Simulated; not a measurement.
According to PBEsol in a plane-wave PAW code, KNbO$_{3}$ in the tetragonal phase (P4mm; Nb on 1b, K on 1a, O on 1b, O on 2c) relaxes to a = 3.969 Å, c = 4.067 Å. K has 12 nearest neighbours from 2.77 Å (cuboctahedral). Against the elements it lies at -2559 meV/atom, with no fitted shifts.

The Kohn–Sham gap is 1.57 eV (indirect). The valence maximum lies at A and the conduction minimum at Γ. HSE06 on the same cell gives 2.91 eV. Gap from PBEsol with spin–orbit coupling: 1.56 eV. Electrons at the band edge weigh 0.27, 0.27, 8.8 mₑ (principal values). The hole mass is 1.00, 1.00, 28 mₑ (principal values).

Perturbation theory gives ε∞ = 6.12 (xx = yy), 5.05 (zz). Born charges are Nb +8.45, K +1.16, O -3.39 to -2.83 e.

This is a known high-temperature phase of the composition, computed here at zero pressure and temperature. The PBEsol relaxation kept the symmetry of its start; its stability against distortions is not shown here. No spin polarisation was allowed. The references are the lowest solids computed at this level, not always the standard phases (solids in place of the gases). Scalar-relativistic: spin–orbit coupling is off unless named, which matters more the heavier the elements.

Potentials: the later of the program's two PAW sets.
